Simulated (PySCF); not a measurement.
O4Os (SMILES [O]=[Os](=[O])(=[O])=[O]): properties at several levels of theory

**Molecular properties.** Dipole moment: 0.00 D (M06-2X/def2-TZVP, PySCF) [1]. Dipole moment: 0.00 D (r2SCAN/def2-TZVP, PySCF) [1]. Highest occupied level: -12.13 eV (M06-2X/def2-TZVP, PySCF) [1]. Highest occupied level: -8.94 eV (PBE/def2-TZVP, PySCF) [1]. Highest occupied level: -9.34 eV (r2SCAN/def2-TZVP, PySCF) [1]. Mean static polarisability: 46.3 bohr³ (M06-2X/def2-TZVP, PySCF) [1]. Mean static polarisability: 46.6 bohr³ (PBE/def2-TZVP, PySCF) [1]. Mean static polarisability: 46.0 bohr³ (r2SCAN/def2-TZVP, PySCF) [1]. Orbital gap: 8.46 eV (M06-2X/def2-TZVP, PySCF) [1]. Orbital gap: 4.07 eV (PBE/def2-TZVP, PySCF) [1]. Orbital gap: 4.35 eV (r2SCAN/def2-TZVP, PySCF) [1].

[1] gas phase, geometry B3LYP-D3(BJ)/def2-SVP.

Read each number with its level of theory.
